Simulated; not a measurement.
A starting guess for Y₂Si:

```xyz
6
Lattice="5.0789 0.0000 0.0000 0.0000 5.0789 0.0000 0.0000 0.0000 7.7497" Properties=species:S:1:pos:R:3 pbc="T T T"
Y      0.0000     0.0000     0.0000
Y      2.5395     2.5395     0.0000
Y      2.5395     0.0000     2.0924
Y      0.0000     2.5395     5.6573
Si     2.5395     0.0000     5.4248
Si     0.0000     2.5395     2.3249
```

Q: What pressure and largest force component does PBEsol in a plane-wave PAW code find here?

A: -7.1 GPa and 3.05 eV/Å.

Q: Cell and atoms are relaxed under the start's symmetry. What changes?

A: The volume shrinks by 27.0 % and the energy changes by -923 meV/atom; space group P4/nmm. Structure at the end of this first relaxation, on a coarse k-mesh:
```xyz
6
Lattice="4.2823 0.0000 0.0000 0.0000 4.2823 0.0000 0.0000 0.0000 7.9606" Properties=species:S:1:pos:R:3 pbc="T T T"
Y      0.0000     0.0000     0.0000
Y      2.1412     2.1412     0.0000
Y      2.1412     0.0000     2.8506
Y      0.0000     2.1412     5.1100
Si     2.1412     0.0000     5.7865
Si     0.0000     2.1412     2.1741
```

A made-up cell: these elements were put on the sites of a structure type; neither database checked (COD, Materials Project) lists it. Its standing as an ambient phase is unchecked. The cell was relaxed with PBEsol under the symmetry of its start; its stability against distortions is not shown here. The run is not spin-polarised.

Potentials: the later of the program's two PAW sets.
